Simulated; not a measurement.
Total density of states per atom from DFT-r²SCAN with PAW potentials, in 0.25 eV bins, energy from the Fermi level:

(E (eV), states/eV/atom): (-7.85, 0.18); (-7.60, 0.16); (-7.35, 0.14); (-7.10, 0.13); (-6.85, 0.12); (-6.60, 0.12); (-6.35, 0.12); (-6.10, 0.14); (-5.85, 0.17); (-5.60, 0.21); (-5.35, 0.28); (-5.10, 0.28); (-4.85, 0.31); (-4.60, 0.33); (-4.35, 0.13); (-4.10, 0.06); (-3.85, 0.07); (-3.60, 0.14); (-3.35, 0.24); (-3.10, 0.30); (-2.85, 0.35); (-2.60, 0.33); (-2.35, 0.39); (-2.10, 0.43); (-1.85, 0.59); (-1.60, 0.53); (-1.35, 0.74); (-1.10, 0.90); (-0.85, 1.02); (-0.60, 0.88); (-0.35, 0.49); (-0.10, 0.67); (0.15, 0.81); (0.40, 0.64); (0.65, 0.59); (0.90, 0.68); (1.15, 0.55); (1.40, 0.58); (1.65, 0.47); (1.90, 0.71); (2.15, 1.06); (2.40, 1.25); (2.65, 1.45); (2.90, 2.02); (3.15, 1.25); (3.40, 0.67)

**Question.** Which of these materials gives this?
A. GdAg, nearly CsCl type
B. ScGa, Cmcm (Sc on 4c, Ga on 4c)
C. Zr2Ga, I4/mcm (Zr on 8h, Ga on 4a)
D. Ga2Cu, P4/mmm (Ga on 2h, Cu on 1a)

**Answer.** B, ScGa, Cmcm (Sc on 4c, Ga on 4c). Within 0.5 eV of the Fermi level: Sc 3d 73 %, Ga 4p 22 %. Projections are on Löwdin-orthogonalised atomic valence shells; empty p or d shells of many metals are not among them.

The workflow started from a Materials Project entry (that database holds measured and hypothetical structures alike); the Crystallography Open Database files this formula in space group No. 63, but the cells were not matched. Its standing as an ambient phase is unchecked. The r²SCAN relaxation kept the symmetry of its start; whether a distortion lowers the energy is not shown. No spin polarisation was allowed. Scalar-relativistic: spin–orbit coupling is off unless named, which matters more the heavier the elements.

Potentials: the later of the program's two PAW sets.
